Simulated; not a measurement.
Input:

Input:
```yaml
crystal:
  lattice:
    - [3.6806173261, 0.0, 0.0]
    - [0.0, 3.4045046161, 0.0]
    - [0.0, 0.0, 7.8463269051]
  atoms:
    - { symbol: Pt, position: [0.25, 0.0, 0.8631997541] }
    - { symbol: Pt, position: [0.75, 0.0, 0.1368002459] }
    - { symbol: Te, position: [0.25, 0.5, 0.2652059614] }
    - { symbol: Te, position: [0.75, 0.5, 0.7347940386] }
kpoints:
  mp_grid: { grid: [11, 12, 6] }
hamiltonian:
  xc: r2scan
  pseudopotentials: { kind: paw }
scf:
  occupations: { method: gaussian, width: 0.05 }
relax:
  f_tol: 0.002
  max_steps: 60
  cell: { stress_tol: 0.008 }
output: { eigenvalues: true }
```

Output (shortened):

```
Pseudopotential: Pt, paw, valence charge 18
Pseudopotential: Te, paw, valence charge 16
Functional definition: r2SCAN
Crystal: 4 atoms, lattice volume = 98.320 Å³
Basis set: ecut = 500 eV, 2473 PW (Γ), exchange–correlation on 108×100×240 points (64 copies of the dense FFT grid, shifted against one another)
Bands: 41, of which v1, the nominal top of the filled ones, is band 34 counted from 1 (33 counted from 0)
Symmetry: 8 space group operations
Space group: Pmma (ITA 51), of the structure as read, at distance tolerance 4.6e-5 Å
k-points: 168 of 792
SCF 1 converged in 7 iterations: F = -39063.489978 eV  dr2 = 2.85e-8
relax step   1: F+E_penalty+E_count = -39063.48997783 eV  Δ(F+E_penalty+E_count) = +0.000e0 eV  max|allowed force component| = 3.954e-3 eV/Å  Δτ_max = 0.0000 Å  P = -0.037 GPa  Ω = 98.320 Å³  (7 SCF iters, dr2 threshold 1.00e-7 eV, accepted)
Crystal: 4 atoms, lattice volume = 98.317 Å³
Basis set: ecut = 500 eV, 2501 PW (Γ), exchange–correlation on 108×100×240 points (64 copies of the dense FFT grid, shifted against one another)
SCF 2 converged in 6 iterations: F = -39063.510805 eV  dr2 = 1.19e-7
relax step   2: F+E_penalty+E_count = -39063.51080512 eV  Δ(F+E_penalty+E_count) = -2.083e-2 eV  max|allowed force component| = 1.116e-1 eV/Å  Δτ_max = 0.0176 Å  P = -0.208 GPa  Ω = 98.317 Å³  energy of the carried Pulay correction = +6.760e-7 eV  (6 SCF …
Crystal: 4 atoms, lattice volume = 100.383 Å³
Basis set: ecut = 500 eV, 2573 PW (Γ), exchange–correlation on 108×100×240 points (64 copies of the dense FFT grid, shifted against one another)
SCF 3 converged in 8 iterations: F = -39063.432893 eV  dr2 = 2.76e-8
relax step   3: F+E_penalty+E_count = -39063.43289250 eV  Δ(F+E_penalty+E_count) = +7.791e-2 eV  max|allowed force component| = 5.732e-1 eV/Å  Δτ_max = 0.1409 Å  P = +2.008 GPa  Ω = 100.383 Å³  energy of the carried Pulay correction = -4.463e-4 eV  (8 SCF …
Crystal: 4 atoms, lattice volume = 98.749 Å³
Basis set: ecut = 500 eV, 2537 PW (Γ), exchange–correlation on 108×100×240 points (64 copies of the dense FFT grid, shifted against one another)
SCF 4 converged in 11 iterations: F = -39063.514233 eV  dr2 = 4.05e-13
relax step   4: F+E_penalty+E_count = -39063.51423298 eV  Δ(F+E_penalty+E_count) = -3.428e-3 eV  max|allowed force component| = 5.144e-3 eV/Å  Δτ_max = 0.0228 Å  P = -0.024 GPa  Ω = 98.749 Å³  energy of the carried Pulay correction = -9.358e-5 eV  (11 SCF iters, accepted)
Crystal: 4 atoms, lattice volume = 98.657 Å³
SCF 5 converged in 6 iterations: F = -39063.514283 eV  dr2 = 1.71e-9
relax step   5: F+E_penalty+E_count = -39063.51428279 eV  Δ(F+E_penalty+E_count) = -4.981e-5 eV  max|allowed force component| = 1.429e-3 eV/Å  Δτ_max = 0.0020 Å  P = +0.002 GPa  Ω = 98.657 Å³  energy of the carried Pulay correction = -7.349e-5 eV  (6 SCF …
Crystal: 4 atoms, lattice volume = 98.634 Å³
SCF 6 converged in 6 iterations: F = -39063.514289 eV  dr2 = 1.87e-10
relax step   6: F+E_penalty+E_count = -39063.51428906 eV  Δ(F+E_penalty+E_count) = -6.274e-6 eV  max|allowed force component| = 3.255e-4 eV/Å  Δτ_max = 0.0005 Å  P = +0.000 GPa  Ω = 98.634 Å³  energy of the carried Pulay correction = -6.868e-5 eV  (6 SCF …
Crystal: 4 atoms, lattice volume = 98.634 Å³
Basis set: ecut = 500 eV, 2537 PW (Γ), exchange–correlation on 108×108×240 points (64 copies of the dense FFT grid, shifted against one another)
SCF 7 converged in 7 iterations: F = -39063.514496 eV  dr2 = 4.16e-13
relax step   7: F+E_penalty+E_count = -39063.51449604 eV  Δ(F+E_penalty+E_count) = -2.070e-4 eV  max|allowed force component| = 2.009e-4 eV/Å  Δτ_max = 0.0000 Å  P = +0.002 GPa  Ω = 98.634 Å³  stress off target by 1.45e-2 GPa  SCF on the basis re-selected at …
Crystal: 4 atoms, lattice volume = 98.617 Å³
SCF 8 converged in 6 iterations: F = -39063.514501 eV  dr2 = 8.00e-11
relax step   8: F+E_penalty+E_count = -39063.51450126 eV  Δ(F+E_penalty+E_count) = -5.218e-6 eV  max|allowed force component| = 3.340e-4 eV/Å  Δτ_max = 0.0003 Å  P = -0.002 GPa  Ω = 98.617 Å³  energy of the carried Pulay correction = +3.223e-6 eV  (6 SCF …
Crystal: 4 atoms, lattice volume = 98.617 Å³
SCF 9 converged in 6 iterations: F = -39063.514498 eV  dr2 = 1.08e-13
relax step   9: F+E_penalty+E_count = -39063.51449758 eV  Δ(F+E_penalty+E_count) = +3.684e-6 eV  max|allowed force component| = 3.380e-4 eV/Å  Δτ_max = 0.0000 Å  P = -0.002 GPa  Ω = 98.617 Å³  stress off target by 5.31e-3 GPa  SCF on the basis re-selected at …
SCF converged after 6 iterations
Stability not checked: this state was not tested for a lower state beside it, because too few of the mixer's solves of this state at the end of the SCF gave a …
Free energy (F): -39063.514498 eV
Harris-Foulkes:  -39063.514498 eV  (|F-HF|=2.91e-11)
Internal energy: -39063.512565 eV  (E = F + TS)
E sigma→0 (E₀):  -39063.513531 eV
Entropy (-TS):   -0.001933 eV (-0.483 meV/atom)
Fermi energy:    13.046991 eV
--- Per-component energies (eV) ---
  E_band       = -1082.330029
  E_kinetic    = 1640.185415
  E_local      = -8123.182824  (includes V_loc(G=0)·N_el)
  E_nonlocal   = -214.960596
  E_hartree    = 3919.478804
  E_xc         = -730.564924
  E_vxc        = -899.164612  (∫ρ·V_xc dr)
  E_paw        = -28334.800906  (= ΣΔE_a)
  E_vpaw       = -1381.480304  (= ΣTr[D̂ρ^β])
  E_aug_tail   = 0.000228  (compensation charges beyond the density's cutoff)
  E_vtau       = 57.315042  (kinetic-family band-sum trace: ∫τ·v_τ [+ j·A + Jᵃ·Aᵃ] dr)
  E_ewald      = -7219.774485
  E_core_change = 0.106722  (= ΣΔE_core)
  E_smearing   = -0.001933  (= −TS)
  E_closure    = 0.000000  (closes the sum)
  Σ components = -39063.514498   (vs F -39063.514498, Δ=0.00e0)
--- Forces (eV/Å), atoms counted from 1 ---
  atom   1  Pt     0.00000000     0.00000000    -0.00033802
  atom   2  Pt     0.00000000     0.00000000     0.00033802
  atom   3  Te     0.00000000     0.00000000    -0.00014430
  atom   4  Te     0.00000000     0.00000000     0.00014430
  max |Σ_I F_I| component: 0.0 eV/Å
--- Stress (GPa, compression-positive) ---
       -0.005307       0.000000       0.000000
        0.000000      -0.000195       0.000000
        0.000000       0.000000      -0.001831
  P = ⅓ Tr σ = -0.0024 GPa (-0.024 kbar)
--- Band table (eV; the first three rows and the last of 168) ---
  k-point 0: bands = ["-87.3448", "-87.3344", "-41.1749", "-41.0937", "-41.0570", "-41.0366", "-40.8776", "-40.7488", "-25.4921", "-25.4920", "-25.4807", "-25.4806", "-25.4025", "-25.4021", "-25.3890", "-25.3876", "-25.3738", "-25.3725", "-0.9134", "-0.3357", …
  k-point 1: bands = ["-87.3448", "-87.3344", "-41.1749", "-41.0937", "-41.0570", "-41.0366", "-40.8776", "-40.7488", "-25.4921", "-25.4920", "-25.4807", "-25.4806", "-25.4025", "-25.4021", "-25.3889", "-25.3877", "-25.3737", "-25.3725", "-0.8834", "-0.3750", …
  k-point 2: bands = ["-87.3448", "-87.3344", "-41.1749", "-41.0937", "-41.0570", "-41.0366", "-40.8776", "-40.7488", "-25.4921", "-25.4920", "-25.4807", "-25.4807", "-25.4025", "-25.4021", "-25.3888", "-25.3878", "-25.3736", "-25.3726", "-0.8040", "-0.4728", …
  k-point 167: bands = ["-87.3399", "-87.3384", "-41.1618", "-41.1512", "-41.0633", "-41.0603", "-40.8090", "-40.7916", "-25.4888", "-25.4887", "-25.4611", "-25.4611", "-25.4070", "-25.4070", "-25.3918", "-25.3917", "-25.3629", "-25.3628", "1.3480", "1.3713", …
--- Relaxed structure (7 steps of the walk, 6 accepted, 2 SCFs on fresh bases) ---
  F+E_penalty+E_count = -39063.51449758 eV   max|allowed force component| = 3.380e-4 eV/Å   (the final SCF, on the basis selected at the relaxed cell)
  cell:  # Å, volume = 98.6170 Å³
    - [3.588028589152725, 0.0, 0.0]
    - [0.0, 3.52282482188311, 0.0]
    - [0.0, 0.0, 7.801983986992271]
  atoms:
    - { symbol: Pt, position: [0.25, 0.0, 0.8614899717151199] }
    - { symbol: Pt, position: [0.7500000000000001, 0.0, 0.13851002828488002] }
    - { symbol: Te, position: [0.25, 0.5, 0.2649110786293536] }
    - { symbol: Te, position: [0.7500000000000001, 0.5, 0.7350889213706465] }
```

Cost: roughly 7 core-minutes on shared cores.

The start of the workflow was typed in or built on a structure type; neither database checked (COD, Materials Project) lists it. COD files the formula under space group No. 166, 194. Its standing as an ambient phase is unchecked. Symmetry was held in the r²SCAN relaxation; its stability against distortions is not shown here. No spin polarisation was allowed. Scalar-relativistic: spin–orbit coupling is off unless named, which matters more the heavier the elements.

Potentials: the later of the program's two PAW sets.

The program is a plane-wave DFT code.
